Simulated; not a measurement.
ScCuO₂:
```xyz
4
Lattice="1.6011 0.9244 5.6442 -1.6011 0.9244 5.6442 0.0000 -1.8488 5.6442" Properties=species:S:1:pos:R:3 pbc="T T T"
Sc     0.0000     0.0000     8.4664
Cu     0.0000     0.0000     0.0000
O      0.0000     0.0000    15.1209
O      0.0000     0.0000     1.8118
```

Relaxed with PBEsol. Special points in fractions of this cell's reciprocal vectors: Γ (0.000, 0.000, 0.000); T (0.500, 0.500, 0.500); H2 (0.815, 0.185, 0.500); H0 (0.500, -0.185, 0.185); L (0.500, 0.000, 0.000); S0 (0.342, -0.342, 0.000); S2 (0.658, 0.000, 0.342); F (0.500, 0.000, 0.500).

Problem. List the band energies nearest the valence-band maximum at these points for the unnamed program at the PBEsol level (PAW).

Solution. In eV from the valence-band maximum; about four levels below and three above (degenerate sets whole), none deeper than 8.9 eV; points with the same levels are listed once.

| k | below | above |
|---|---|---|
| Γ | -1.32 -1.32 -0.93 -0.93 | 2.58 3.46 3.46 |
| T | -1.31 -1.31 -0.23 -0.23 | 3.42 3.42 3.90 |
| H2 | -1.19 -0.82 -0.59 -0.06 | 3.21 4.05 4.25 |
| L | -0.87 -0.59 -0.50 0.00 | 2.19 3.73 4.61 |
| S0 | -1.21 -0.83 -0.57 -0.06 | 3.18 4.09 4.22 |
| F | -1.00 -0.87 -0.76 -0.14 | 3.15 3.45 4.16 |

Space group R-3m. The workflow started from a Materials Project entry (that database holds measured and hypothetical structures alike); the Crystallography Open Database files this formula in space group No. 166, but the cells were not matched. Its standing as an ambient phase is unchecked. The cell was relaxed with PBEsol under the symmetry of its start; its stability against distortions is not shown here. No spin polarisation was allowed. No Hubbard U is applied.

Potentials: the later of the program's two PAW sets.
